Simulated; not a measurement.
CsK2YF6: zone-centre modes

Theory: DFT PBE, scalar-relativistic, plane waves, PAW. Settings: plane waves to 420 eV, k-mesh 4×4×4 (Γ-centred), Gaussian smearing 0.05 eV. No spin polarisation.

Zero of the scan (relaxed at this level; it needn't be the usual structure):

```
CELL_PARAMETERS angstrom
0.00000 4.97633 4.97633
4.97633 0.00000 4.97633
4.97633 4.97633 0.00000
ATOMIC_POSITIONS crystal
K 0.75000 0.75000 0.75000
K 0.25000 0.25000 0.25000
Cs 0.50000 0.50000 0.50000
Y 0.00000 0.00000 0.00000
F 0.78147 0.21853 0.21853
F 0.21853 0.21853 0.78147
F 0.21853 0.78147 0.78147
F 0.21853 0.78147 0.21853
F 0.78147 0.21853 0.78147
F 0.78147 0.78147 0.21853
```

Harmonic modes by finite displacements of 0.02 Å, without the LO–TO term.

Q: At this geometry, is the structure stable against these modes?

A: No: 12 modes are unstable, the strongest at 107i cm⁻¹.

Q: List the wavenumbers in cm⁻¹.

A: 107i, 107i, 107i, 84i, 84i, 84i, 70i, 70i, 70i, 45i, 45i, 45i, 0, 0, 0, 91, 91, 91, 178, 178, 178, 181, 181, 181, 381, 381, 388, 388, 388, 479.

Cost: 1 run of about 2.7 core-minutes, on Intel Xeon Processor @ 2.50GHz (Skylake/Cascade Lake) (shared hosts).